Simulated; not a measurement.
Cu (space group P6_3/mmc)

```yaml
crystal:
  lattice:
    - [2.48269, 0.00000, 0.00000]
    - [-1.24135, 2.15008, 0.00000]
    - [0.00000, 0.00000, 16.31835]
  atoms:
    - { symbol: Cu, position: [0.00000, 0.00000, 0.00000] }
    - { symbol: Cu, position: [0.00000, 0.00000, 0.50000] }
    - { symbol: Cu, position: [0.00000, 0.00000, 0.25000] }
    - { symbol: Cu, position: [0.00000, 0.00000, 0.75000] }
    - { symbol: Cu, position: [0.33333, 0.66667, 0.12500] }
    - { symbol: Cu, position: [0.33333, 0.66667, 0.62500] }
    - { symbol: Cu, position: [0.66667, 0.33333, 0.37500] }
    - { symbol: Cu, position: [0.66667, 0.33333, 0.87500] }
```

The atoms are displaced by Q × the pattern below (from a DFPT mode at A = (0.0, 0.0, 0.5), largest move 1; Q in Å), at fixed cell. It is one choice among 2 degenerate patterns. (q is in reciprocal vectors of the primitive cell; the cell shown is doubled to hold the pattern.)

| atom | x | y | z |
|---|---|---|---|
| Cu1 | 0.000 | 0.000 | 0.098 |
| Cu2 | 0.000 | 0.000 | -0.098 |
| Cu3 | 0.000 | 0.000 | 1.000 |
| Cu4 | 0.000 | 0.000 | -1.000 |
| Cu5 | 0.000 | 0.000 | 0.786 |
| Cu6 | 0.000 | 0.000 | -0.786 |
| Cu7 | 0.000 | 0.000 | 0.646 |
| Cu8 | 0.000 | 0.000 | -0.646 |

Computed with LDA (plane waves to 420 eV, PAW, scalar-relativistic). k mesh 21×21×3 (Γ-centred), Fermi-Dirac smearing 0.05 eV. The energy includes the smearing's −TS. With partly filled bands, energies and forces of such displacements shift with the k mesh and the smearing. Cu is run without spin polarisation. Cu was relaxed with its symmetry unable to fall. This structure of Cu comes from the Materials Project and wasn't matched to a measured cell, so whether it has been observed is unchecked; the measured ambient cells at hand have space group No. 225. ΔE is measured from the undisplaced structure.

```tsv
Q (Å)	ΔE (eV/cell)
-0.100	0.061
-0.067	0.027
-0.033	0.007
0.000	0.000
0.033	0.007
0.067	0.027
0.100	0.061
```

Problem. Which DFPT wavenumber at A = (0.0, 0.0, 0.5) belongs to this mode?
A. 113 cm⁻¹
B. 254 cm⁻¹
C. 46 cm⁻¹

Solution. A, 113 cm⁻¹. The curvature of the scan gives 113 cm⁻¹

(For displaced atoms, the force is minus the slope of the energy, and its curvature is a force constant, which sets phonon frequencies.)
